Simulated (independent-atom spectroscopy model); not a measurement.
Calculated thin-foil intensities (RBEB ionisation, xraylib yields and rates) for an ideal detector. Only a fixed set of main lines is modelled (Kα, Kβ; from Sc Lℓ, Lη, Lα, Lβ1-4,6,15, Lγ1-3; from Gd Mα and Mβ, which are rough), and Siegbahn partners within 80 eV are merged at their weighted mean. Lines under 0.5 % are left out. Conditions: 60 keV beam, spectrum up to 20 keV.

Task: Which composition gives this spectrum?

```
energy (keV)  relative intensity
       0.500                0.71
       0.572                 4.5
       0.581                 1.4
       1.740                13.6
       2.307               100.0
       2.464                 6.2
       4.121                 1.5
       4.649                37.8
       5.042                16.5
       5.062                 2.5
       5.143                 3.8
       5.384                 6.2
       5.412                 7.0
       5.792                 2.8
       5.947                0.90
       6.069                 1.5
```

In this model the signal per atom, relative to the largest, is 0.978 for the peak at 5.412, 0.950 for the peak at 1.740, 1.00 for the peak at 2.307, 0.882 for the peak at 4.649.

A. La₃CrSi₂S₆
B. La₁₂CrSiS₁₂
C. La₆CrSi₂S₁₄
D. La₃CrSi₂S₇

Result: C. Assignments: 0.500 Cr Lℓ, 0.572 Cr Lα1,2, 0.581 Cr Lβ1, 1.740 Si Kα1,2, 2.307 S Kα1,2, 2.464 S Kβ1,3, 4.121 La Lℓ, 4.649 La Lα1,2, 5.042 La Lβ1, 5.062 La Lβ4, 5.143 La Lβ3, 5.384 La Lβ2,15, 5.412 Cr Kα1,2, 5.792 La Lγ1, 5.947 Cr Kβ1,3, 6.069 La Lγ2,3. Intensity over signal per atom gives Cr 7.0/0.978 ≈ 7.1, Si 13.6/0.950 ≈ 14, S 100.0/1.00 ≈ 100, La 37.8/0.882 ≈ 43, in the ratio 1 : 2 : 14 : 6.
